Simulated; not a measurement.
In plane-wave PAW r²SCAN, SiB2Mo5 in the tetragonal phase (I4/mcm; Si on 4a, B on 8h, Mo on 4c, Mo on 16l) relaxes to a = 6.022 Å, c = 11.093 Å. Against the elements it lies at -41 kJ/mol of atoms, with no fitted shifts.

Electronic character: metallic (no gap). Gap from r²SCAN with spin–orbit coupling: none (metallic).

An equation-of-state fit gives a bulk modulus of 281 GPa. Bader charges are Si -0.79, B -0.95, Mo +0.53 to +0.57 e.

The workflow started from a Materials Project entry (that database holds measured and hypothetical structures alike); the Crystallography Open Database files this formula in space group No. 140, but the cells were not matched. Its standing as an ambient phase is unchecked. The cell was relaxed with r²SCAN under the symmetry of its start; its stability against distortions is not shown here. The run is not spin-polarised. The references are the lowest solids computed at this level, not always the standard phases. Scalar-relativistic: spin–orbit coupling is off unless named, which matters more the heavier the elements.

Potentials: the later of the program's two PAW sets.
